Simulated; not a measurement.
The end point of a relaxation of Co. These are PBE (plane waves to 420 eV, PAW, scalar-relativistic) values and carry that method's errors.

```cif
data_Co2
_chemical_formula_sum 'Co2'
_space_group_name_H-M_alt 'P 1'
_space_group_IT_number 1
_cell_length_a 2.49392
_cell_length_b 2.49392
_cell_length_c 4.03185
_cell_angle_alpha 90.000
_cell_angle_beta 90.000
_cell_angle_gamma 120.000
loop_
_space_group_symop_operation_xyz
  'x, y, z'
loop_
_atom_site_label
_atom_site_type_symbol
_atom_site_fract_x
_atom_site_fract_y
_atom_site_fract_z
_atom_site_occupancy
Co1 Co 0.33333 0.66667 0.75000 1
Co2 Co 0.66667 0.33333 0.25000 1
```

Task: Determine the symmetry and give the standard cell with its independent sites.

Result: Space group P6₃/mmc (No. 194); a = b = 2.494 Å, c = 4.032 Å, α = β = 90.00°, γ = 120.00°

| atom | site | symmetry | x | y | z |
|---|---|---|---|---|---|
| Co | 2d | -6m2 | 0.6667 | 0.3333 | 0.2500 |

This is the hcp (Mg type).

Task: Give the shortest distances between elements (the closest pairs, up to four, under 3.6 Å).

Result: Co–Co 2.48 Å.

- Volume per atom = 10.86 Å³
- Band gap = no gap (metallic)
- Density of states at the Fermi level = about 0.91 states/eV/atom (0.05 eV Fermi–Dirac broadening, 21×21×12 k-mesh)
- Magnetic moment = net 1.61 μB/atom, ferromagnetic

Spin state reached: ferromagnetic (net 1.61 μB/atom), from parallel starting moments; other spin orders were not run from this start.

The run could not lose the symmetry of its start; a randomly shaken copy of 2 atoms returns to this structure.

All atoms sit on sites fixed by symmetry, so only the cell could relax.
